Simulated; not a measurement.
Si:
```cif
data_Si4
_chemical_formula_sum 'Si4'
_space_group_name_H-M_alt 'P 1'
_space_group_IT_number 1
_cell_length_a 3.82521
_cell_length_b 3.82521
_cell_length_c 6.32354
_cell_angle_alpha 90.000
_cell_angle_beta 90.000
_cell_angle_gamma 120.000
loop_
_space_group_symop_operation_xyz
  'x, y, z'
loop_
_atom_site_label
_atom_site_type_symbol
_atom_site_fract_x
_atom_site_fract_y
_atom_site_fract_z
_atom_site_occupancy
Si1 Si 0.33333 0.66667 0.06298 1
Si2 Si 0.66667 0.33333 0.93702 1
Si3 Si 0.66667 0.33333 0.56298 1
Si4 Si 0.33333 0.66667 0.43702 1
```

Relaxed with PBEsol.

**Question.** Give the optical modes at the zone centre with their infrared activity from DFPT, the unnamed program at the PBEsol level (PAW).

**Answer.** Transverse frequencies, without the LO–TO term; a row sums one degenerate level.

```json
[
 {"ω (cm⁻¹)": "94", "degeneracy": "2", "IR ((D/Å)²/amu)": "0.00", "activity": "IR-inactive"},
 {"ω (cm⁻¹)": "369", "degeneracy": "1", "IR ((D/Å)²/amu)": "0.00", "activity": "IR-inactive"},
 {"ω (cm⁻¹)": "411", "degeneracy": "1", "IR ((D/Å)²/amu)": "0.00", "activity": "IR-inactive"},
 {"ω (cm⁻¹)": "488", "degeneracy": "2", "IR ((D/Å)²/amu)": "0.00", "activity": "IR-inactive"},
 {"ω (cm⁻¹)": "503", "degeneracy": "2", "IR ((D/Å)²/amu)": "0.00", "activity": "IR-inactive"},
 {"ω (cm⁻¹)": "503", "degeneracy": "1", "IR ((D/Å)²/amu)": "0.00", "activity": "IR-inactive"}
]
```

Space group P6_3/mmc. The workflow started from a Materials Project entry (that database holds measured and hypothetical structures alike); the Crystallography Open Database copy checked does not list it. It is not the phase usual at ambient conditions (space group No. 227). The cell was relaxed with PBEsol under the symmetry of its start; its stability against distortions is not shown here.

Potentials: the earlier of the program's two PAW sets. The files were generated under PBE; for other functionals the program regenerates the frozen cores, and for LDA and PBEsol the local potential too.
